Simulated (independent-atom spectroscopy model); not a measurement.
**Nb₃Pb: ion backscattering**

Material: Nb₃Pb, density 10.724 g/cm³ (from a cell in the Crystallography Open Database). Simulated ion backscattering from a thin film (Rutherford cross sections with L'Ecuyer screening, mean atomic weights, no energy loss or resonances); ideal resolution, and atoms about as light as the ion give no peak.

Conditions: 2.3 MeV ⁴He ions, scattering angle 120°.

```
energy (keV)  assignment  relative intensity  kinematic factor  cross section (b/sr)
        2021          Nb                75.6            0.8787                  2.90
        2170          Pb               100.0            0.9437                  11.5
```

Q: How do the shares of the listed intensity compare with the atomic fractions?

A: Pb: 57.0 % of the intensity, 25.0 % of the atoms; Nb: 43.0 % of the intensity, 75.0 % of the atoms. The Rutherford cross section grows roughly as Z².
